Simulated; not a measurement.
MoSe$_{2}$ (fluorite or antifluorite type, Fm-3m) at seven volumes, plane-wave PAW PBEsol, scaled uniformly. One row is withheld.

```tsv
V (Å³/atom)	P (GPa)
17.304	?
17.874	9.04
18.445	4.12
19.015	0.00
19.586	-3.46
20.156	-6.43
20.727	-8.97
```

Question: Fit the shown pressures and predict the withheld one.

Answer: P = (3/2)B₀(x^(7/2) − x^(5/2))[1 + (3/4)(B′ − 4)(x − 1)] with x = (V₀/V)^(2/3). Least squares on the six rows gives V₀ = 19.017 Å³/atom, B₀ = 126 GPa, B′ = 4.55. At V = 17.304, x = 1.0650 and P = 14.75 GPa. The run itself gave 14.87 GPa.

The cell is a constructed one: a structure type filled with these elements; neither database checked (COD, Materials Project) lists it. It is not the phase usual at ambient conditions (space group No. 194). The cell was relaxed with PBEsol under the symmetry of its start; of distortions, only those at the zone centre were tested. No spin polarisation was allowed.

Potentials: the earlier of the program's two PAW sets. The files were generated under PBE; for other functionals the program regenerates the frozen cores, and for LDA and PBEsol the local potential too.
